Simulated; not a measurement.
The relaxed structure here is a generated cell of Ru: the first start was made by placing the elements on the sites of a structure type, and the end was not matched to a known phase here, so it may be hypothetical. Known forms of Ru include space group No. 194.

One stationary structure of Ru. The numbers are results of PBE (plane waves to 420 eV, PAW, scalar-relativistic), not measurements.

```cif
data_Ru3
_chemical_formula_sum 'Ru3'
_space_group_name_H-M_alt 'P 1'
_space_group_IT_number 1
_cell_length_a 6.66237
_cell_length_b 6.66237
_cell_length_c 6.66237
_cell_angle_alpha 23.535
_cell_angle_beta 23.535
_cell_angle_gamma 23.535
loop_
_space_group_symop_operation_xyz
  'x, y, z'
loop_
_atom_site_label
_atom_site_type_symbol
_atom_site_fract_x
_atom_site_fract_y
_atom_site_fract_z
_atom_site_occupancy
Ru1 Ru 0.00000 0.00000 0.00000 1
Ru2 Ru 0.22063 0.22063 0.22063 1
Ru3 Ru 0.77937 0.77937 0.77937 1
```

Determine the symmetry and give the standard cell with its independent sites.

Space group R-3m, hexagonal axes (No. 166); a = b = 2.717 Å, c = 19.425 Å, α = β = 90.00°, γ = 120.00°

| atom | site | symmetry | x | y | z |
|---|---|---|---|---|---|
| Ru | 3a | -3m | 0.0000 | 0.0000 | 0.0000 |
| Ru | 6c | 3m | 0.0000 | 0.0000 | 0.2206 |

This is the AFLOW prototype A_hR3_166_ac (C19, as in Sm).

Give the shortest distances between elements (the closest pairs, up to four, under 3.6 Å).

Ru–Ru 2.62 Å.

```json
{
 "volume_per_atom": "13.80 Å³",
 "band_gap": "zero (metallic)",
 "Density of states at the Fermi level": "about 0.86 states/eV/atom (0.05 eV Fermi–Dirac broadening, 20×20×20 k-mesh)"
}
```

No spin polarisation in the result.

The run could not lose the symmetry of its start, so the end can be a saddle point.
